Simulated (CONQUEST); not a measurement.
Worked example: self-consistent single point of CdS (P6_3mc, 8 atoms in the cell; from Materials Project mp-672, changed as shown) in CONQUEST.

Computed with PBE, numerical atomic orbitals double-zeta with polarisation (the shipped basis), PseudoDojo norm-conserving potentials made for PBE (CONQUEST 1.3).

The change in words: lattice scaled by 1.02. Reference geometry (P6_3mc):
```xyz
8
Lattice="4.1688 0.0000 0.0000 0.0000 7.2206 0.0000 0.0000 0.0000 6.7796" Properties=species:S:1:pos:R:3 pbc="T T T"
Cd     2.0844     1.2034     3.3913
Cd     0.0000     2.4069     0.0015
Cd     0.0000     4.8138     3.3913
Cd     2.0844     6.0172     0.0015
S      2.0844     1.2034     5.9442
S      0.0000     2.4069     2.5544
S      0.0000     4.8138     5.9442
S      2.0844     6.0172     2.5544
```

Reference input (self-consistent single point, DFT, PBE, numerical atomic orbitals double-zeta with polarisation (the shipped basis), PseudoDojo norm-conserving potentials made for PBE): basis = DZP; Diag.MPMeshX, Y, Z = 6 4 4; potentials = PseudoDojo norm-conserving PBE; Grid.GridCutoff = 140 Ha; DM.SolutionMethod = diagon; Diag.kT = 0.000735 Ha; Diag.GammaCentred = true; minE.SCTolerance = 1.0e-06; SC.MaxIters = 100; SC.LinearMixingFactor = 0.5; SC.KerkerPreCondition = true; SC.KerkerFactor = 0.1 1/bohr. This run's input differs from it in these lines:

```diff
@@ -32,5 +32,5 @@
 # file: CdS.in
-     7.877965857      0.000000000      0.000000000
-     0.000000000     13.645035824      0.000000000
-     0.000000000      0.000000000     12.811625029
+     8.035525552      0.000000000      0.000000000
+     0.000000000     13.917936843      0.000000000
+     0.000000000      0.000000000     13.067856774
 8
```

Output, abridged:

```
    new_SC_potl: Starting.  Tolerance:  0.10000E-05

    PulayMixSC: Starting Pulay mixing, A_up =  0.500 A_dn =  0.500
    PulayMixSC: Spin non-polarised calculation.
    PulayMixSC: with Kerker preconditioning, q0 =  0.100
          Harris-Foulkes Energy            :    -20291.107960833454854 eV
          (TS=0 as O(N) or entropic contribution is negligible)
          DFT Total Energy                 :    -20285.962160606573889 eV
          Total number of electrons        :       104.000000000005159
    PulayMixSC: Pulay iteration     1 residual:              0.14392E-02
   [... lines left out ...]
          (TS=0 as O(N) or entropic contribution is negligible)
          DFT Total Energy                 :    -20289.001286591636017 eV
          Total number of electrons        :       104.000082196164030
    PulayMixSC: Pulay iteration     5 residual:              0.57804E-05
          Harris-Foulkes Energy            :    -20289.001285738973820 eV
          (TS=0 as O(N) or entropic contribution is negligible)
          DFT Total Energy                 :    -20289.001287627288548 eV
          Total number of electrons        :       104.000081232364977
    PulayMixSC: Pulay iteration     6 residual:              0.77308E-06
    PulayMixSC: Reached SCF tolerance of  0.77308E-06 after      6 iterations
      | Number of electrons      =       104.000081
      |* band energy as 2Tr[K.H] =     -3299.567167341960612 eV
      |  screened ion-ion energy =    -16725.925896796503366 eV
      |  Ha correction           =        94.298467760762520 eV
      |  XC correction           =      -357.807376657110865 eV
      |* Harris-Foulkes energy   =    -20289.001285738973820 eV
      |* DFT total energy        =    -20289.001287627288548 eV
      |  estimated accuracy      =         0.000001888312864 eV

    force: Forces on atoms (eV/a0)
    force:  Atom   X              Y              Z
    force:     1   0.0000000000  -0.0066117710  -0.0018764961
    force:     2  -0.0000000000   0.0066117710  -0.0018764961
   [... lines left out ...]
    force:     8  -0.0000000000   0.0001938851   0.0020921913

    force: Maximum force :        0.00661177(eV/a0) on atom         4 in y direction
    force: Force Residual:        0.00508191 eV/a0
    force: Total stress:          1.20542053     1.24366893     1.18351894 GPa
    force: Average pressure:     -1.21086947 GPa

    force: Finished force
    get_E_and_F: Change in energy during last step of electronic optimisation: -0.27362E-05
```

The run converged in 6 iterations. CONQUEST prints the stress tensor with tension positive. Against the reference run the free energy drops by 2.8 meV/atom, the pressure goes from 1.98 to -1.21 GPa and the gap on the mesh goes from 1.321 to 1.151 eV.

The program uses no crystal symmetry, so grid and mesh can part values that symmetry would make equal. The atom-centred basis is finite, which shifts total energies, pressures and gaps against plane waves. The structure comes from a collection of computed structures, made at another level of theory; the collection holds predicted forms beside known ones.

Cost on one core: very roughly 40 core-seconds.
